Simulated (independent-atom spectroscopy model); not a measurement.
## Electron backscattering and penetration of Dy₂CoTe₂S₂O₁₄

Material: Dy₂CoTe₂S₂O₁₄, density 5.201 g/cm³ (from a DFT-relaxed cell). Monte Carlo simulation with 6000 electron tracks, free-atom Dirac elastic cross sections and the Joy-Luo stopping power; no straggling, secondaries or channelling.

Beam tilt 60° from the normal.

```
beam (keV)  backscatter coefficient  mean exit energy / beam energy  depth holding 99 % of tracks (nm)  median deposition depth (nm)  radius holding 90 % of exits (nm)
         5                     0.50                            0.75                                170                            42                                110
         7                     0.50                            0.76                                300                            73                                180
        30                     0.53                            0.79                               3100                           850                               1900
```

Run: 0.87 s of CPU time on 1 thread of Intel(R) Xeon(R) Processor @ 2.60GHz (shared host), peak memory 0.87 GiB.
